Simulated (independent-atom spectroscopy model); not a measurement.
Peak areas are calculated for a homogeneous solid (computed cross sections, dipole angular factors, TPP-2M paths, tabulated binding energies of the elements, no chemical shifts). The TPP-2M gap parameter is set to 0, which shortens the paths if the solid is an insulator. Listed are full shells bound by more than 14 eV, with kinetic energy above 150 eV and area above 1 % of the strongest (a doublet is listed only if both partners pass the cuts on binding and kinetic energy, and then whole if its stronger partner passes 1 %); Auger lines and the 2s levels of N, O and F are left out, and shallow levels are bands in real solids. Conditions: photon energy 1486.7 eV, 54.7° between source and analyser; density 8.335 g/cm³.

**Question.** Every element of the compound shows at least one peak. Which elements are present, and in what ratio?

| binding energy (eV) | relative intensity |
| --- | --- |
| 23.9 | 14.5 |
| 24.9 | 10.1 |
| 58.9 | 3.8 |
| 59.9 | 2.0 |
| 83.6 | 23.6 |
| 101.0 | 2.4 |
| 137.1 | 6.9 |
| 484.9 | 100.0 |
| 493.2 | 68.7 |
| 714.6 | 53.8 |
| 756.5 | 25.3 |
| 778.1 | 21.8 |
| 793.2 | 11.1 |
| 884.7 | 16.0 |
| 925.1 | 7.4 |

In this model the signal per atom, relative to the largest, is 1.00 for the peak at 484.9, 0.654 for the peak at 778.1.

**Answer.** CoSn₃. Assignments: 23.9 Sn 4d5/2, 24.9 Sn 4d3/2, 58.9 Co 3p3/2, 59.9 Co 3p1/2, 83.6 Sn 4p, 101.0 Co 3s, 137.1 Sn 4s, 484.9 Sn 3d5/2, 493.2 Sn 3d3/2, 714.6 Sn 3p3/2, 756.5 Sn 3p1/2, 778.1 Co 2p3/2, 793.2 Co 2p1/2, 884.7 Sn 3s, 925.1 Co 2s. Intensity over signal per atom gives Sn 100.0/1.00 ≈ 100, Co 21.8/0.654 ≈ 33, in the ratio 3 : 1.
